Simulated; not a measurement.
One crystal and one scan (frozen-phonon scan) at two levels, PBE (plane waves to 420 eV, PAW, scalar-relativistic) and PBEsol (plane waves to 420 eV, PAW, scalar-relativistic), each from its own relaxed cell, both on an 8×15×15 k mesh.

The crystal is hypothetical NbP (CsCl type); a phonon pattern at X = (0.5, 0.0, 0.0) is frozen into a 4-atom cell, Q being the largest atomic displacement.

NbP is run without spin polarisation. NbP was placed on the CsCl prototype; in this space group it isn't among the measured cells at hand, so it is a hypothetical phase, unless it forms under other conditions. NbP was relaxed with its symmetry unable to fall. With partly filled bands, energies and forces of such displacements shift with the k mesh and the smearing. Both scans cover Q from -0.100 to 0.100 Å.

```csv
quantity,run 1,run 2
Lattice constant a (Å),3.079,3.110
Energy at Q = 0.100 Å (meV/cell),68,60
Harmonic wavenumber from the curvature (finite differences) (cm⁻¹ (negative: imaginary)),243,229
```

Q: Which run is which level?

A: Run 2 is PBE, run 1 is PBEsol. PBE gives the higher value for: lattice constant a. PBE gives the lower value for: energy at Q = 0.100 Å; harmonic wavenumber from the curvature. Both give the same space group of the distorted cell: Pmma (No. 51), lowered from Pm-3m.

(For displaced atoms, the force is minus the slope of the energy, and its curvature is a force constant, which sets phonon frequencies.)
